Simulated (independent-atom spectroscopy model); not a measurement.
# Ion backscattering of Al₂GaP₃O₁₂

Material: Al₂GaP₃O₁₂, density 2.803 g/cm³ (from a DFT-relaxed cell). Simulated ion backscattering from a thin film (Rutherford cross sections with L'Ecuyer screening, mean atomic weights, no energy loss or resonances); ideal resolution, and atoms about as light as the ion give no peak.

Conditions: 2 MeV ⁴He ions, scattering angle 150°.

```tsv
energy (keV)	assignment	relative intensity	kinematic factor	cross section (b/sr)
770	O	72.1	0.3848	0.0850
1145	Al	34.1	0.5724	0.242
1231	P	68.8	0.6156	0.325
1614	Ga	100.0	0.8069	1.42
```
